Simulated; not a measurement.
Q: Each is relaxed and computed with DFT-LDA with PAW potentials. Which is the only one with a gap?
A) HfB, rock salt
B) HfB2, P6/mmm (Hf on 1a, B on 2d)
C) HfO2, Pca2_1 (Hf on 4a, O on 4a, O on 4a)
D) HfC, rock salt

A: C, HfO2, Pca2_1 (Hf on 4a, O on 4a, O on 4a). HfO2: gap 4.33 eV (indirect); HfC: metal; HfB2: metal; HfB: metal. Pca2_1 HfO2 is the metastable ferroelectric phase; bulk HfO2 is monoclinic at ambient conditions. Standing as an ambient phase not checked: HfB, rock salt. All cells were relaxed under the symmetry of their starts (and spin orders); stability against distortions was not tested throughout. Rows with no word on spin ran without spin polarisation. Scalar-relativistic: spin–orbit coupling is off unless named, which matters more the heavier the elements.

Potentials: the later of the program's two PAW sets.
